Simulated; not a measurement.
## How far is this Bi₄Te from the hull?

The calculation used DFT PBE, scalar-relativistic, plane waves, PAW. Settings: cutoff 420 eV, Γ-centred meshes spaced at most about 0.3 Å⁻¹, and about 0.25 Å⁻¹ or finer for metals (2π included), Gaussian smearing. No spin polarisation.

The zero of energy is the elements' standard structures at the same level; no fitted shifts are applied.

These are static total energies at zero pressure. Spin–orbit coupling, which can matter for Bi and Te, is left out. The reference form of Te is held partly by dispersion forces, which this level lacks.

The competitors are the elements and 6 reference phases of this chemical system (from databases or known types: Bi2Te, Bi2Te3, Bi4Te3, Bi8Te9, BiTe, BiTe3), relaxed at the same level; other known phases may be missing.

The candidate was reached from: Hg4Pt type (Im-3m).

Space group Im-3m (No. 229). a = 7.236 Å, b = 7.236 Å, c = 7.236 Å, α = 90.00°, β = 90.00°, γ = 90.00°
| atom | site | symmetry | x | y | z |
| --- | --- | --- | --- | --- | --- |
| Bi | 8c | .-3m | 0.2500 | 0.2500 | 0.7500 |
| Te | 2a | m-3m | 0.0000 | 0.0000 | 0.0000 |

**Question.** Where does it stand against these competitors?

**Answer.** Not stable. Its formation energy is 0.309 eV/atom. The lowest competing mixture at this composition is this:

```csv
phase,space group,source,share of atoms,ΔE_f (eV/atom)
Bi,-,element,0.5333,-0.0015
Bi4Te3,R-3m (No. 166),COD,0.4667,-0.174
```

The lowest database cell of Bi (-0.0015) lies slightly below the reference, hence the non-zero entry.

The mixture lies at -0.082 eV/atom, and the candidate lies 0.39 eV/atom above it. The candidate matches no cell in the subsets of the Crystallography Open Database and the Materials Project at hand. A phase this far over the hull is unlikely to be made.
